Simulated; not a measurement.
# From formation energies to a reaction energy: In5Sb2As3

Computed with DFT PBE, scalar-relativistic, plane waves, PAW. Settings: cutoff 420 eV, Γ-centred meshes spaced at most about 0.3 Å⁻¹, and about 0.25 Å⁻¹ or finer for metals (2π included), Gaussian smearing. No spin polarisation.

Formation energies are uncorrected and refer to the elements' standard structures at the same level.

All energies are static (0 K, no zero-point motion). These runs have no spin–orbit coupling, which can matter for Sb. The reference form of As is held partly by dispersion forces, which this level lacks.

A trial structure of In5Sb2As3 (reached from: As/Sb ordered on a cell of InSb, changed on relaxing; relaxed: space group Pmmm (No. 47), a = 2.954 Å, b = 6.013 Å, c = 15.376 Å) has a formation energy of 0.106 eV/atom. It holds Sb–Sb chains (shortest 2.95 Å) and As–As pairs (shortest 2.46 Å). At its composition the lowest mixture among the elements and 9 reference phases computed alike (others may be missing) consists of these:

```json
{"phase": "InAs (F-43m)", "source": "COD", "ΔE_f (eV/atom)": "-0.244"}
{"phase": "InSb (F-43m)", "source": "COD", "ΔE_f (eV/atom)": "-0.128"}
```

Question: Write the balanced decomposition and find its energy per atom, per formula unit and per mole of formula units.

Answer: Balancing In, Sb and As gives In5Sb2As3 → 3 InAs + 2 InSb. The left side holds 10 atoms, and the products take 6/10 (InAs) and 4/10 (InSb) of them. The mixture therefore lies at 6/10 × (-0.244) + 4/10 × (-0.128) = -0.198 eV/atom. The reaction energy is -0.198 − (0.106) = -0.304 eV/atom. Times 10 atoms that is -3.040 eV per In5Sb2As3, and times 96.485 it is -293 kJ per mole of In5Sb2As3. Decomposition is downhill, so the trial structure is unstable against this mixture.
